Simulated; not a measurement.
With PBEsol in a plane-wave PAW code, InPt3C in the anti-perovskite structure (Pm-3m) relaxes to a = 4.197 Å. In has 12 nearest neighbours from 2.97 Å (cuboctahedral); C has 6 nearest neighbours from 2.10 Å (octahedral). Against the elements it lies at 0.23 eV/atom, with no fitted shifts.

Electronic character: metallic (no gap). Gap from PBEsol with spin–orbit coupling: none (metallic).

The bulk modulus is 220 GPa. The relaxed-ion elastic constants in GPa are C11 = 294, C12 = 183, C44 = -6.6. The highest mode at Γ lies at 375 cm⁻¹.

The start of the workflow was typed in or built on a structure type; neither database checked (COD, Materials Project) lists it. Whether it is the stable phase at ambient conditions was not checked. The cell was relaxed with PBEsol under the symmetry of its start. At this level the phase is dynamically unstable (imaginary phonons). No spin polarisation was allowed. Its formation energy is positive at this level, so it is unstable against the elements; the negative C44 makes the cubic cell unstable to shear as well. As this level gives no gap, shear constants depend on the k-mesh and smearing (Fermi–Dirac, 0.1 eV here). As this level gives no gap, phonon frequencies hold no LO–TO term and depend on the k-mesh and smearing (Fermi–Dirac, 0.1 eV here). The references are the lowest solids computed at this level, not always the standard phases. Spin–orbit coupling is left out wherever it is not named.

Potentials: the earlier of the program's two PAW sets. The files were generated under PBE; for other functionals the program regenerates the frozen cores, and for LDA and PBEsol the local potential too.
